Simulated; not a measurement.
A hypothetical structure of MgB2, relaxed (not the known AlB2-type phase). Calculation: PBE (plane waves to 420 eV, PAW, scalar-relativistic).

```cif
data_B4Mg2
_chemical_formula_sum 'B4 Mg2'
_space_group_name_H-M_alt 'P 1'
_space_group_IT_number 1
_cell_length_a 3.10063
_cell_length_b 3.10063
_cell_length_c 8.06429
_cell_angle_alpha 90.000
_cell_angle_beta 90.000
_cell_angle_gamma 120.000
loop_
_space_group_symop_operation_xyz
  'x, y, z'
loop_
_atom_site_label
_atom_site_type_symbol
_atom_site_fract_x
_atom_site_fract_y
_atom_site_fract_z
_atom_site_occupancy
B1 B 0.33333 0.66667 0.11836 1
B2 B 0.66667 0.33333 0.11836 1
B3 B 0.66667 0.33333 0.88164 1
B4 B 0.33333 0.66667 0.88164 1
Mg1 Mg 0.00000 0.00000 0.31769 1
Mg2 Mg 0.00000 0.00000 0.68231 1
```

Task: Determine the symmetry and give the standard cell with its independent sites.

Result: Space group P6/mmm (No. 191); a = 3.101 Å, b = 3.101 Å, c = 8.064 Å, α = 90.00°, β = 90.00°, γ = 120.00°

| atom | site | symmetry | x | y | z |
|---|---|---|---|---|---|
| B | 4h | 3m. | 0.3333 | 0.6667 | 0.1184 |
| Mg | 2e | 6mm | 0.0000 | 0.0000 | 0.3177 |

Task: Give the shortest distances between elements (the closest pairs, up to four, under 3.6 Å).

Result: B–B 1.79 Å; B–Mg 2.41 Å; Mg–Mg 2.94 Å.

The volume per atom is 11.19 Å³, the band gap is no gap (metallic) and the density of states at the Fermi level comes out as about 0.29 states/eV/atom (0.05 eV Fermi–Dirac broadening, 17×17×6 k-mesh).

The run was not spin-polarised.

The run could not lose the symmetry of its start.

The first start was generated by placing the elements on the sites of a structure type. The measured structure of MgB2 has the same space group, P6/mmm (No. 191), but is a different one: there single flat boron sheets alternate with magnesium layers, while here the boron sheets come in bonded pairs.
